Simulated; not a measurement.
Phonons of a relaxed structure of AlNi by density-functional perturbation theory (low response-accuracy setting, no LO–TO term) at Γ and zone-boundary points with q components 0 or ½ of the primitive reciprocal vectors. The numbers are results of r2SCAN (plane waves to 500 eV, PAW, scalar-relativistic), not measurements. Γ-centred k-mesh 16×16×16, Fermi–Dirac smearing 0.05 eV. The values are rounded to 5 cm⁻¹; in metals and narrow-gap cells they move by 10 % and more with mesh and smearing.

```yaml
crystal:
  lattice:
    - [2.86315, 0.00000, 0.00000]
    - [0.00000, 2.86315, 0.00000]
    - [0.00000, 0.00000, 2.86315]
  atoms:
    - { symbol: Al, position: [0.00000, 0.00000, 0.00000] }
    - { symbol: Ni, position: [0.50000, 0.50000, 0.50000] }
```

Space group Pm-3m (No. 221), CsCl type.

Is this structure dynamically stable at those wavevectors?

No instability shows at these points (nothing beyond 15i cm⁻¹, the threshold used here). Other wavevectors were not sampled, so this does not prove stability.

Give the phonon wavenumbers.


```tsv
q	wavenumbers (cm⁻¹; i marks imaginary)
Γ	0 (×3), 310 (×3)
X (½, 0, 0)	175 (×2), 215, 275 (×2), 375
M (½, ½, 0)	140 (×2), 200, 270, 365 (×2)
R (½, ½, ½)	175 (×3), 350 (×3)
```

The phonons were computed without spin polarisation, which suits CsCl-type NiAl, a non-magnetic metal.
